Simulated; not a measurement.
This run works on a generated trial structure, not on a known crystal.

Input and command of a plane-wave DFT calculation:

```yaml
crystal:
  lattice:
    - [4.33477074, 0.0, 0.0]
    - [-2.16738537, 3.75402158, 0.0]
    - [0.0, 0.0, 8.61168678]
  atoms:
    - { symbol: W, position: [0.0, 0.0, 0.24507] }
    - { symbol: W, position: [0.0, 0.0, 0.75493] }
    - { symbol: Se, position: [0.33333333, 0.66666667, 0.0] }
    - { symbol: S, position: [0.33333333, 0.66666667, 0.5] }
    - { symbol: S, position: [0.66666667, 0.33333333, 0.0] }
    - { symbol: S, position: [0.66666667, 0.33333333, 0.5] }
basis:
  ecutwfc: 420
kpoints:
  mp_grid: { grid: [6, 6, 2] }
hamiltonian:
  xc: pbe
scf:
  occupations: { method: gaussian, width: 0.1 }
  lower_state_search: "off"
output:
  forces: true
  stress: true
  eigenvalues: true
  populations: true
magnetization:
  spin_polarized: true
relax:
  adjacent_minimum: "off"
  f_tol: 0.04
  max_steps: 70
  cell: { stress_tol: 0.4 }
```

```bash
dft run input.yaml --threads 1 --pin off --max-ram 2560MiB --backend cpu --events-out ev --progress --plain --runs-dir out
```

Processor: Intel(R) Xeon(R) Processor @ 2.50GHz (Skylake/Cascade Lake), 1 thread, on a host shared with other jobs.

Problem. Estimate time, memory and problem size.

Solution. About 7.8 min, peak memory 0.49 GiB. It solves 41 bands at 14 k points (after reduction by symmetry) with about 1849 plane waves (on the last cell), in 120 SCF iterations over 13 ionic steps.
